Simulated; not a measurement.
## Is this GeSe₅ stable against decomposition?

The calculation used an electronic-structure code, DFT PBE, scalar-relativistic, plane waves, PAW. All cells share a 420 eV cutoff and Γ-centred k meshes spaced about 0.3 Å⁻¹ or finer (0.25 for metals, 2π included). No spin polarisation.

Energies over the elements count from the elements' standard structures at the same level, with no fitted energy shifts.

Temperature and zero-point effects are left out. No dispersion correction is applied, so the spacing and binding between layers, chains or molecules are poorly described (GeSe5 P2, Ge4Se9 Pca2_1). The reference form of Se is held partly by dispersion forces, which this level lacks.

The competitors are the elements and 3 reference phases of this chemical system (from databases or known types: Ge4Se9, GeSe, GeSe2), relaxed at the same level; other known phases may be missing.

The candidate was reached from: a cell proposed by chemical analogy.

```cif
data_structure
_symmetry_space_group_name_H-M 'P2'
_symmetry_Int_Tables_number 3
_cell_length_a 5.3479
_cell_length_b 4.7518
_cell_length_c 7.0424
_cell_angle_alpha 90.000
_cell_angle_beta 92.184
_cell_angle_gamma 90.000
_cell_volume 178.83
loop_
_atom_site_label
_atom_site_type_symbol
_atom_site_symmetry_multiplicity
_atom_site_Wyckoff_symbol
_atom_site_fract_x
_atom_site_fract_y
_atom_site_fract_z
_atom_site_occupancy
Ge1 Ge 1 a 0.00000 0.97481 0.00000 1
Se1 Se 2 e 0.34668 0.28275 0.11709 1
Se2 Se 2 e 0.83390 0.71250 0.26468 1
Se3 Se 1 b 0.00000 0.03470 0.50000 1
```

Problem. Where does it stand against these competitors?

Solution. Not stable. Its formation energy is -0.029 eV/atom. The lowest competing mixture at this composition is this:

```tsv
phase	space group	source	share of atoms	ΔE_f (eV/atom)
Se	-	element	0.4583	0.000
Ge4Se9	Pca2_1 (No. 29)	Materials Project	0.5417	-0.255
```

The mixture lies at -0.138 eV/atom, and the candidate lies 109 meV/atom above it. The candidate matches no cell in the subsets of the Crystallography Open Database and the Materials Project at hand. It is metastable at best. Phonons aren't part of this comparison. 
